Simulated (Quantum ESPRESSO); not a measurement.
Electric field gradients in Rb₂ZrF₆ (changed cell)

```
Rb2ZrF6
1.0
    6.11047     0.00000     0.00000
   -3.05523     5.29182     0.00000
    0.00000     0.00000     4.76286
Rb Zr F
2 1 6
Direct
  0.33333   0.66667   0.69644
  0.66667   0.33333   0.30356
  0.00000   0.00000   0.00000
  0.83877   0.16123   0.77620
  0.16123   0.83877   0.22380
  0.83877   0.67753   0.77620
  0.16123   0.32247   0.22380
  0.32247   0.16123   0.77620
  0.67753   0.83877   0.22380
```
The cell was made here from a computed Materials Project entry: F4 and its equivalents moved by 0.04 Å along (-0.36, 0.21, 0.91), space group kept. The parent is Rb2ZrF6 in P-3m1; whether this form has been observed was not checked. Stability against distortions was not tested. The run has no spin polarisation.

Principal values are ordered |Vxx| ≤ |Vyy| ≤ |Vzz|, η = (Vxx − Vyy)/Vzz, and C_Q = eQVzz/h is given by its size. Cores are frozen. Against all-electron runs on small test molecules, this scheme's |Vzz| missed by −6 to +4 % (−29 % in KF) on F. Rb, Zr had no test against all-electron runs.

Quadrupole moments taken as inputs (sizes, barn, from the tables of PySCF and pymatgen): ⁸⁵Rb 0.276, ⁹¹Zr 0.176.

What do the calculations give at each independent site (field gradients by a PBE PAW density (pw.x of a modified build of Quantum ESPRESSO, JTH datasets) with the all-electron reconstruction of Petrilli and co-workers, 22.5 Ha, k-mesh 4×4×5 through Γ)?


```json
[
 {"site": "Rb (atoms 1, 2)", "site symmetry": "3m", "Vzz (a.u.)": "-0.195", "η_Q": "0.00", "∣C_Q∣ (MHz)": "12.7 (⁸⁵Rb)"},
 {"site": "Zr (atom 3)", "site symmetry": "-3m", "Vzz (a.u.)": "0.757", "η_Q": "0.00", "∣C_Q∣ (MHz)": "31.3 (⁹¹Zr)"},
 {"site": "F (atoms 4, 5, 6, 7, 8, 9)", "site symmetry": "m", "Vzz (a.u.)": "0.194", "η_Q": "0.26", "∣C_Q∣ (MHz)": "–"}
]
```
